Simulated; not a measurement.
A run. Input:

Input:
```yaml
crystal:
  lattice:
    - [-3.025, 3.025, 3.025]
    - [3.025, -3.025, 3.025]
    - [3.025, 3.025, -3.025]
  atoms:
    - { symbol: Cs, position: [0.0, 0.0, 0.0] }
kpoints:
  mp_grid: { grid: [8, 8, 8] }
basis: { xc_grid: 2 }
hamiltonian:
  xc: pbesol
  pseudopotentials: { kind: paw }
scf:
  occupations: { method: gaussian, width: 0.1 }
relax:
  f_tol: 0.02
  max_steps: 150
  cell: {}
output: { eigenvalues: true }
```

Output (shortened):

```
Pseudopotential: Cs, paw, valence charge 9
Functional definition: PBEsol
Crystal: 1 atoms, lattice volume = 110.723 Å³
Basis set: ecut = 420 eV, 2171 PW (Γ), exchange–correlation on 72×72×72 points (8 copies of the dense FFT grid, shifted against one another)
Bands: 9, of which v1, the nominal top of the filled ones, is band 5 counted from 1 (4 counted from 0)
Symmetry: 48 space group operations
Space group: Im-3m (ITA 229), of the structure as read, at distance tolerance 4.8e-5 Å
k-points: 29 of 512
SCF iter   1: F=—  HF=-5585.792953 eV  |F-HF|=—  |Δ(HF+E_count)|=         —  Δρ=5.02e-4  dr2=2.73e-4  ethr=1.77e-3  ⟨swp⟩=6.0  Hψ=2137  notcnv=0
preconditioner: auto → Kerker (q_TF=auto, 1.796 Å⁻¹)
SCF iter   2: F=—  HF=-5585.793294 eV  |F-HF|=—  |Δ(HF+E_count)|=   3.40e-4  Δρ=3.01e-4  dr2=1.19e-4  ethr=3.03e-6  ⟨swp⟩=2.3  Hψ=634  notcnv=0
SCF iter   3: F=—  HF=-5585.793347 eV  |F-HF|=—  |Δ(HF+E_count)|=   5.32e-5  Δρ=7.40e-5  dr2=8.76e-6  ethr=1.32e-6  ⟨swp⟩=2.0  Hψ=385  notcnv=0
SCF iter   4: F=—  HF=-5585.793347 eV  |F-HF|=—  |Δ(HF+E_count)|=   6.12e-7  Δρ=3.28e-5  dr2=2.97e-6  ethr=9.74e-8  ⟨swp⟩=1.0  Hψ=253  notcnv=0
SCF iter   5: F=—  HF=-5585.793348 eV  |F-HF|=—  |Δ(HF+E_count)|=   2.01e-7  Δρ=1.20e-5  dr2=1.61e-7  ethr=3.30e-8  ⟨swp⟩=2.0  Hψ=385  notcnv=0
SCF iter   6: F=-5585.793348 eV  HF=-5585.793348 eV  |F-HF|=1.93e-9  |Δ(HF+E_count)|=   6.54e-8  Δρ=1.54e-6  dr2=1.85e-9  ethr=1.11e-9  ⟨swp⟩=5.7  Hψ=1344  notcnv=0
SCF 1 converged in 6 iterations: F = -5585.793348 eV  dr2 = 1.85e-9
relax step   1: F+E_penalty+E_count = -5585.79334774 eV  Δ(F+E_penalty+E_count) = +0.000e0 eV  max|allowed force component| = 0.000e0 eV/Å  Δτ_max = 0.0000 Å  P = -0.037 GPa  Ω = 110.723 Å³  (6 SCF iters, dr2 threshold 1.00e-7 eV, accepted)
Crystal: 1 atoms, lattice volume = 110.723 Å³
iter 1 solved again at ethr=5.66e-8 eV; its pass at ethr=3.10e-3 eV (dr2=5.10e-6 eV) is discarded
SCF iter   1: F=—  HF=-5585.793348 eV  |F-HF|=—  |Δ(HF+E_count)|=         —  Δρ=1.50e-6  dr2=1.88e-9  ethr=5.66e-8  ⟨swp⟩=3.2  Hψ=3062  notcnv=0
preconditioner: auto → Kerker (q_TF=auto, 1.796 Å⁻¹)
SCF iter   2: F=—  HF=-5585.793348 eV  |F-HF|=—  |Δ(HF+E_count)|=   3.09e-7  Δρ=8.97e-7  dr2=8.13e-10  ethr=2.09e-11  ⟨swp⟩=2.3  Hψ=403  notcnv=0
SCF iter   3: F=—  HF=-5585.793348 eV  |F-HF|=—  |Δ(HF+E_count)|=   1.19e-9  Δρ=1.69e-7  dr2=6.72e-11  ethr=9.04e-12  ⟨swp⟩=2.0  Hψ=364  notcnv=0
SCF iter   4: F=-5585.793348 eV  HF=-5585.793348 eV  |F-HF|=1.82e-12  |Δ(HF+E_count)|=  3.55e-11  Δρ=7.54e-8  dr2=7.43e-12  ethr=1.00e-12  ⟨swp⟩=4.1  Hψ=1171  notcnv=0
SCF 2 converged in 4 iterations: F = -5585.793348 eV  dr2 = 7.43e-12
relax step   2: F+E_penalty+E_count = -5585.79334774 eV  Δ(F+E_penalty+E_count) = -5.957e-10 eV  max|allowed force component| = 0.000e0 eV/Å  Δτ_max = 0.0000 Å  P = -0.037 GPa  Ω = 110.723 Å³  stress off target by 3.71e-2 GPa  SCF on the basis re-selected at …
basis re-selected at this cell: Δ(F+E_penalty+E_count) = -5.957e-10 eV, ΔP =  0.000 GPa vs the last step
SCF converged after 4 iterations
Stability not checked: this state was not tested for a lower state beside it, because too few of the mixer's solves of this state at the end of the SCF gave a …
Free energy (F): -5585.793348 eV
Harris-Foulkes:  -5585.793348 eV  (|F-HF|=1.82e-12)
Internal energy: -5585.783154 eV  (E = F + TS)
E sigma→0 (E₀):  -5585.788251 eV
Entropy (-TS):   -0.010193 eV (-10.193 meV/atom)
Fermi energy:    2.316910 eV
--- Per-component energies (eV) ---
  E_band       = -91.065197
  E_kinetic    = 140.934239
  E_local      = -387.790771  (includes V_loc(G=0)·N_el)
  E_nonlocal   = 31.289291
  E_hartree    = 135.295593
  E_xc         = -171.276554
  E_vxc        = -124.240333  (∫ρ·V_xc dr)
  E_paw        = -4983.577674  (= ΣΔE_a)
  E_vpaw       = -21.848771  (= ΣTr[D̂ρ^β])
  E_aug_tail   = -0.000001  (compensation charges beyond the density's cutoff)
  E_ewald      = -350.801437
  E_core_change = 0.144160  (= ΣΔE_core)
  E_smearing   = -0.010193  (= −TS)
  E_closure    =  0.000000  (closes the sum)
  Σ components = -5585.793348   (vs F -5585.793348, Δ=0.00e0)
  [band-id]    e_kinetic+e_local+e_nonlocal+2·e_hartree+e_vxc+e_vpaw+e_augmentation_tail = -91.065160   (vs E_band -91.065197, Δ=3.66e-5)
--- Forces (eV/Å), atoms counted from 1 ---
  atom   1  Cs     0.00000000     0.00000000     0.00000000
  max |Σ_I F_I| component: 0.0 eV/Å
--- Stress (GPa, compression-positive) ---
       -0.037074       0.000000       0.000000
        0.000000      -0.037074       0.000000
        0.000000       0.000000      -0.037074
  P = ⅓ Tr σ = -0.0371 GPa (-0.371 kbar)
--- Band table (eV; the first three rows and the last of 29) ---
  k-point 0: bands = ["-21.5189", "-8.2281", "-8.2281", "-8.2281", "0.5864", "4.8305", "4.8305", "4.8305", "5.7324"]
  k-point 1: bands = ["-21.5177", "-8.2521", "-8.2358", "-8.2282", "0.7648", "4.6380", "4.6452", "5.0087", "5.5093"]
  k-point 2: bands = ["-21.5149", "-8.3086", "-8.2543", "-8.2283", "1.2567", "4.0514", "4.3051", "5.5309", "5.5694"]
  k-point 28: bands = ["-21.5046", "-8.3399", "-8.3399", "-8.3399", "2.9369", "2.9369", "5.3867", "5.3867", "5.3867"]
--- Relaxed structure (1 steps of the walk, 1 accepted, 1 SCFs on fresh bases) ---
  F+E_penalty+E_count = -5585.79334774 eV   max|allowed force component| = 0.000e0 eV/Å   (the final SCF, on the basis selected at the relaxed cell)
  cell:  # Å, volume = 110.7226 Å³
    - [-3.025, 3.025, 3.025]
    - [3.025, -3.025, 3.025]
    - [3.025, 3.025, -3.025]
  atoms:
    - { symbol: Cs, position: [0.0, 0.0, 0.0] }
```

Cost: very roughly 4 core-seconds on shared cores.

The cell never moved: its starting pressure of -0.037 GPa was already within the stress tolerance of 0.05 GPa. Caesium is so soft that even this small pressure means a noticeably smaller equilibrium volume, so the final cell is the starting one and not PBEsol's lattice constant. Symmetry was held in the PBEsol relaxation. Spin–orbit coupling is left out wherever it is not named.

Potentials: the later of the program's two PAW sets.

The program is a plane-wave DFT code.
